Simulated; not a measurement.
Input file for the program:

Input:
```yaml
crystal:
  lattice:
    - [-4.3963350696, 0.0, 0.0]
    - [0.0020608918, 3.8966617231, -13.6077692698]
    - [2.1963975019, -9.2790220866, 0.0]
  atoms:
    - { symbol: La, position: [0.0946296271, 0.7838650448, 0.1894857662] }
    - { symbol: La, position: [0.1445752348, 0.3510370773, 0.2896393685] }
    - { symbol: La, position: [0.7862790157, 0.8998918402, 0.573211264] }
    - { symbol: La, position: [0.4535106118, 0.8766952148, 0.9077316815] }
    - { symbol: La, position: [0.6629832407, 0.5903417076, 0.3260701276] }
    - { symbol: La, position: [0.5462182057, 0.1221082044, 0.0925550639] }
    - { symbol: La, position: [0.9999665105, 0.4994857549, 0.0002842384] }
    - { symbol: La, position: [0.8551447938, 0.6478476297, 0.7105730349] }
    - { symbol: La, position: [0.2135670347, 0.0990256649, 0.4271572035] }
    - { symbol: La, position: [0.3367557756, 0.4087089971, 0.6741261226] }
    - { symbol: La, position: [0.9051489458, 0.2150609668, 0.8108320184] }
    - { symbol: Ni, position: [0.2471213619, 0.5490042786, 0.4925979778] }
    - { symbol: Ni, position: [0.0611110228, 0.9745528053, 0.1196585605] }
    - { symbol: Ni, position: [0.9385978847, 0.0242171412, 0.8810905363] }
    - { symbol: Ni, position: [0.7523181162, 0.4499249407, 0.5071604689] }
    - { symbol: Ge, position: [0.3710836459, 0.0485097774, 0.7427939407] }
    - { symbol: Ge, position: [0.7393276372, 0.2659784917, 0.4786257397] }
    - { symbol: Ge, position: [0.260533108, 0.7329523584, 0.5218158554] }
    - { symbol: Ge, position: [0.62875762, 0.9503433949, 0.2575977468] }
    - { symbol: Ge, position: [0.4860363872, 0.6506916855, 0.9722649155] }
    - { symbol: Ge, position: [0.5136342199, 0.3481570238, 0.0278283687] }
kpoints:
  mp_grid: { grid: [10, 3, 5] }
hamiltonian:
  xc: r2scan
  pseudopotentials: { kind: paw }
scf:
  occupations: { method: gaussian, width: 0.05 }
relax:
  f_tol: 0.01
  max_steps: 60
  cell: { stress_tol: 0.008 }
output: { eigenvalues: true }
```

Output (shortened):

```
Pseudopotential: La, paw, valence charge 11
Pseudopotential: Ni, paw, valence charge 18
Pseudopotential: Ge, paw, valence charge 14
Functional definition: r2SCAN
Crystal: 21 atoms, lattice volume = 555.111 Å³
Basis set: ecut = 500 eV, 14053 PW (Γ), exchange–correlation on 144×432×288 points (64 copies of the dense FFT grid, shifted against one another)
Bands: 167, of which v1, the nominal top of the filled ones, is band 139 counted from 1 (138 counted from 0)
Symmetry: 1 space group operations
Space group: P1 (ITA 1), of the structure as read, at distance tolerance 8.2e-5 Å
k-points: 76 of 150 (time reversal used)
SCF 1 converged in 19 iterations: F = -118125.704334 eV  dr2 = 5.80e-8
relax step   1: F+E_penalty+E_count = -118125.70433382 eV  Δ(F+E_penalty+E_count) = +0.000e0 eV  max|allowed force component| = 2.827e-2 eV/Å  Δτ_max = 0.0000 Å  P = -0.047 GPa  Ω = 555.111 Å³  (19 SCF iters, dr2 threshold 1.00e-7 eV, accepted)
Crystal: 21 atoms, lattice volume = 554.573 Å³
Basis set: ecut = 500 eV, 14035 PW (Γ), exchange–correlation on 144×432×288 points (64 copies of the dense FFT grid, shifted against one another)
SCF 2 converged in 15 iterations: F = -118125.704684 eV  dr2 = 3.32e-8
relax step   2: F+E_penalty+E_count = -118125.70468398 eV  Δ(F+E_penalty+E_count) = -3.502e-4 eV  max|allowed force component| = 4.988e-2 eV/Å  Δτ_max = 0.0141 Å  P = +0.029 GPa  Ω = 554.573 Å³  energy of the carried Pulay correction = +1.734e-4 eV  (15 SCF …
Crystal: 21 atoms, lattice volume = 554.690 Å³
SCF 3 converged in 12 iterations: F = -118125.705522 eV  dr2 = 1.49e-7
relax step   3: F+E_penalty+E_count = -118125.70552192 eV  Δ(F+E_penalty+E_count) = -8.379e-4 eV  max|allowed force component| = 1.310e-2 eV/Å  Δτ_max = 0.0081 Å  P = +0.009 GPa  Ω = 554.690 Å³  energy of the carried Pulay correction = +1.356e-4 eV  (12 SCF …
Crystal: 21 atoms, lattice volume = 554.903 Å³
Basis set: ecut = 500 eV, 14037 PW (Γ), exchange–correlation on 144×432×288 points (64 copies of the dense FFT grid, shifted against one another)
SCF 4 converged in 13 iterations: F = -118125.705621 eV  dr2 = 2.84e-9
relax step   4: F+E_penalty+E_count = -118125.70562102 eV  Δ(F+E_penalty+E_count) = -9.910e-5 eV  max|allowed force component| = 3.126e-3 eV/Å  Δτ_max = 0.0058 Å  P = -0.009 GPa  Ω = 554.903 Å³  energy of the carried Pulay correction = +6.683e-5 eV  (13 SCF …
Crystal: 21 atoms, lattice volume = 554.803 Å³
SCF 5 converged in 14 iterations: F = -118125.705667 eV  dr2 = 4.48e-10
relax step   5: F+E_penalty+E_count = -118125.70566737 eV  Δ(F+E_penalty+E_count) = -4.634e-5 eV  max|allowed force component| = 1.169e-3 eV/Å  Δτ_max = 0.0006 Å  P = +0.001 GPa  Ω = 554.803 Å³  energy of the carried Pulay correction = +9.909e-5 eV  (14 SCF …
Crystal: 21 atoms, lattice volume = 554.803 Å³
SCF 6 converged in 12 iterations: F = -118125.705576 eV  dr2 = 3.00e-12
relax step   6: F+E_penalty+E_count = -118125.70557618 eV  Δ(F+E_penalty+E_count) = +9.118e-5 eV  max|allowed force component| = 1.170e-3 eV/Å  Δτ_max = 0.0000 Å  P = +0.001 GPa  Ω = 554.803 Å³  stress off target by 3.09e-3 GPa  SCF on the basis re-selected …
SCF converged after 12 iterations
Free energy (F): -118125.705576 eV
Harris-Foulkes:  -118125.705576 eV  (|F-HF|=2.91e-11)
Internal energy: -118125.691469 eV  (E = F + TS)
E sigma→0 (E₀):  -118125.698523 eV
Entropy (-TS):   -0.014107 eV (-0.672 meV/atom)
Fermi energy:    11.655791 eV
--- Per-component energies (eV) ---
  E_band       = -2752.069404
  E_kinetic    = 3923.426568
  E_local      = -42585.088938  (includes V_loc(G=0)·N_el)
  E_nonlocal   = 6119.956664
  E_hartree    = 18596.250761
  E_xc         = -2186.073220
  E_vxc        = -2643.064780  (∫ρ·V_xc dr)
  E_paw        = -78605.492102  (= ΣΔE_a)
  E_vpaw       = -4907.799202  (= ΣTr[D̂ρ^β])
  E_aug_tail   = 0.001033  (compensation charges beyond the density's cutoff)
  E_vtau       = 147.998010  (kinetic-family band-sum trace: ∫τ·v_τ [+ j·A + Jᵃ·Aᵃ] dr)
  E_ewald      = -23381.711002
  E_core_change = -6.961233  (= ΣΔE_core)
  E_smearing   = -0.014107  (= −TS)
  E_closure    =  0.000000  (closes the sum)
  Σ components = -118125.705576   (vs F -118125.705576, Δ=0.00e0)
--- Forces (eV/Å), atoms counted from 1 ---
  atom   1  La    -0.00036405     0.00006769    -0.00017740
  atom   2  La    -0.00058231     0.00062913     0.00061673
  atom   3  La    -0.00004860     0.00040010    -0.00074540
  atom   4  La    -0.00023673     0.00028923    -0.00062392
  atom   5  La    -0.00039240     0.00044451     0.00116980
  atom   6  La     0.00021671    -0.00028289     0.00063401
  atom   7  La     0.00002980     0.00016366    -0.00001591
  atom   8  La     0.00053235    -0.00058492    -0.00074626
  atom   9  La     0.00012569    -0.00048295     0.00087973
  atom  10  La     0.00041565    -0.00053775    -0.00105373
  atom  11  La     0.00037751    -0.00012767     0.00047532
  atom  12  Ni     0.00090555     0.00063961    -0.00095366
  atom  13  Ni     0.00049937    -0.00034650    -0.00056412
  atom  14  Ni    -0.00040117     0.00051933     0.00051650
  atom  15  Ni    -0.00094406    -0.00091645     0.00072430
  atom  16  Ge    -0.00048786     0.00014310    -0.00060781
  atom  17  Ge     0.00063415     0.00104706     0.00029039
  atom  18  Ge    -0.00063811    -0.00103643    -0.00014956
  atom  19  Ge     0.00030030     0.00000366     0.00048742
  atom  20  Ge     0.00007985    -0.00056489     0.00079008
  atom  21  Ge    -0.00002178     0.00053452    -0.00094538
  max |Σ_I F_I| component: 1.13e-6 eV/Å
--- Stress (GPa, compression-positive) ---
        0.000507      -0.001360      -0.000047
       -0.001360      -0.000290      -0.000879
       -0.000047      -0.000879       0.002817
  P = ⅓ Tr σ = 0.0010 GPa (0.010 kbar)
--- Band table (eV; the first three rows and the last of 76) ---
  k-point 0: bands = ["-94.8888", "-94.8833", "-94.8514", "-94.8459", "-53.9002", "-53.8948", "-53.8377", "-53.8287", "-53.8227", "-53.7805", "-53.7761", "-53.7642", "-53.7487", "-53.7334", "-53.7322", "-53.7277", "-22.2231", "-22.2081", "-22.1696", …
  k-point 1: bands = ["-94.8888", "-94.8833", "-94.8514", "-94.8459", "-53.9002", "-53.8948", "-53.8377", "-53.8287", "-53.8227", "-53.7805", "-53.7761", "-53.7642", "-53.7487", "-53.7334", "-53.7322", "-53.7277", "-22.2214", "-22.2080", "-22.1678", …
  k-point 2: bands = ["-94.8888", "-94.8833", "-94.8514", "-94.8459", "-53.9002", "-53.8948", "-53.8377", "-53.8287", "-53.8227", "-53.7805", "-53.7761", "-53.7642", "-53.7487", "-53.7334", "-53.7322", "-53.7277", "-22.2185", "-22.2080", "-22.1647", …
  k-point 75: bands = ["-94.8888", "-94.8833", "-94.8487", "-94.8486", "-53.9002", "-53.8948", "-53.8377", "-53.8257", "-53.8257", "-53.7805", "-53.7721", "-53.7717", "-53.7389", "-53.7386", "-53.7334", "-53.7278", "-22.1965", "-22.1922", "-22.1395", …
--- Relaxed structure (5 steps of the walk, 5 accepted, 1 SCFs on fresh bases) ---
  F+E_penalty+E_count = -118125.70557618 eV   max|allowed force component| = 1.170e-3 eV/Å   (the final SCF, on the basis selected at the relaxed cell)
  cell:  # Å, volume = 554.8033 Å³
    - [-4.390764339588417, 0.00040014733260598085, -4.656072948188543e-5]
    - [0.0015594952741908772, 3.893617829759408, -13.599210488330293]
    - [2.1944589413924107, -9.290192476853736, -0.005193673801773463]
  atoms:
    - { symbol: La, position: [0.09464081439288446, 0.7834032473184139, 0.18973677771277134] }
    - { symbol: La, position: [0.14494921283286047, 0.3513545750866161, 0.2901994132325876] }
    - { symbol: La, position: [0.7866339818238721, 0.9003202483219823, 0.5735051050555566] }
    - { symbol: La, position: [0.4539189277608453, 0.8767936632552846, 0.9081456688917711] }
    - { symbol: La, position: [0.6630157761656373, 0.5903973463374624, 0.3264287991866668] }
    - { symbol: La, position: [0.5458272194459437, 0.12209796722832035, 0.09215661065781425] }
    - { symbol: La, position: [0.9998857315855072, 0.4994491985305013, 0.00016742002023747982] }
    - { symbol: La, position: [0.8547812277506743, 0.64753168779089, 0.710081292406912] }
    - { symbol: La, position: [0.21311650767689144, 0.09858024445556417, 0.42680267558191204] }
    - { symbol: La, position: [0.3367245426025739, 0.4085176586914154, 0.6738586148896974] }
    - { symbol: La, position: [0.90510130826134, 0.2154979729890129, 0.810556455028592] }
    - { symbol: Ni, position: [0.24660919953213933, 0.5494143593448454, 0.4937213311509857] }
    - { symbol: Ni, position: [0.05935805466683833, 0.9744676106588903, 0.11913628363495615] }
    - { symbol: Ni, position: [0.9403998801615454, 0.02442345113166761, 0.881179881902292] }
    - { symbol: Ni, position: [0.7531041018204274, 0.44947053597160674, 0.5065275536929221] }
    - { symbol: Ge, position: [0.37130251767759426, 0.048945699518873315, 0.7429080194863821] }
    - { symbol: Ge, position: [0.7387906006970231, 0.2655363849336108, 0.47806249015829894] }
    - { symbol: Ge, position: [0.26095557377779377, 0.7333633332410285, 0.5222406409845545] }
    - { symbol: Ge, position: [0.628441915970526, 0.9499485011929848, 0.25740240389330205] }
    - { symbol: Ge, position: [0.48577232885466726, 0.6509448844874701, 0.9720167642940873] }
    - { symbol: Ge, position: [0.5139705765424152, 0.34794142951355844, 0.028265797937701717] }
```

Cost: roughly 3 core-hours on shared cores.

The structure is close to space group C2/m, but the run read it as P1. The workflow started from a Materials Project entry (that database holds measured and hypothetical structures alike); the Crystallography Open Database files this formula in space group No. 12, but the cells were not matched. Its standing as an ambient phase is unchecked. No symmetry beyond the identity was imposed in the r²SCAN relaxation; its stability against distortions is not shown here. The run is not spin-polarised. Point labels and valley counts follow the cell and symmetry of the run, lower than the named group. Spin–orbit coupling is left out wherever it is not named.

Potentials: the later of the program's two PAW sets.

The program is a plane-wave DFT code.
